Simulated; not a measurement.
# AcSe, relaxed from a CuPt-type start to space group Fm-3m (read at 0.02 Å)

The computed numbers are results of PBEsol, scalar-relativistic (no spin polarisation) in a plane-wave PAW code at 600 eV, 8×8×8 k-mesh, Gaussian smearing of 0.05 eV. The datasets are the program's generated set soft_2.

```cif
data_structure
_symmetry_space_group_name_H-M 'P 1'
_symmetry_Int_Tables_number 1
_cell_length_a 4.4117
_cell_length_b 4.4117
_cell_length_c 4.4117
_cell_angle_alpha 59.848
_cell_angle_beta 59.848
_cell_angle_gamma 59.848
_cell_volume 60.51
loop_
_atom_site_label
_atom_site_type_symbol
_atom_site_fract_x
_atom_site_fract_y
_atom_site_fract_z
_atom_site_occupancy
Ac1 Ac 0.50000 0.50000 0.50000 1
Se1 Se 0.00000 0.00000 0.00000 1
```

The cell came from substitution into a structure type; whether the compound takes it is for experiment to say.

Which orbitals carry the states at the Fermi level, and how many states are there?

Within 0.1 eV of it: Ac 6d 74 %, Ac 5f 17 % (shares among the projected shells). The density of states at the Fermi level is about 1.2 states/eV per cell, averaged over 0.3 eV.

Density of states (tetrahedra, averaged over 0.3 eV; states/eV per cell of 2 atoms; energy in eV from the Fermi level):

```tsv
E (eV)	DOS
-6.10	0.0
-5.80	0.2
-5.50	1.0
-5.20	1.8
-4.90	1.7
-4.60	1.7
-4.30	3.5
-4.00	3.4
-3.70	4.8
-3.40	1.9
-3.10	0.0
-2.80	0.0
-2.50	0.0
-2.20	0.0
-1.90	0.0
-1.60	0.2
-1.30	0.3
-1.00	0.5
-0.70	0.6
-0.40	0.8
-0.10	1.1
0.20	1.1
0.50	1.3
0.80	1.2
1.10	1.3
1.40	1.6
1.70	2.1
2.00	2.3
2.30	2.6
2.60	2.9
2.90	3.6
3.20	3.5
3.50	3.4
3.80	2.9
4.10	5.4
4.40	4.8
4.70	6.8
5.00	10.9
5.30	9.3
5.60	4.5
```

With 37 valence electrons in the calculation's cell and no magnetic order, the bands, two electrons each, can't all be full or empty: band theory demands a metal. A formal count (Ac³⁺, Se²⁻) leaves 1 electron a formula unit beyond the anions' closed shells. It goes into the bands above the anion p states, which fits the metal found.

These numbers lack spin–orbit coupling. Spin polarisation wasn't tried.

The PBEsol single point behind this (2 atoms in its input) took 21 s of wall time on 4 threads (processor not recorded). The program was a development build.
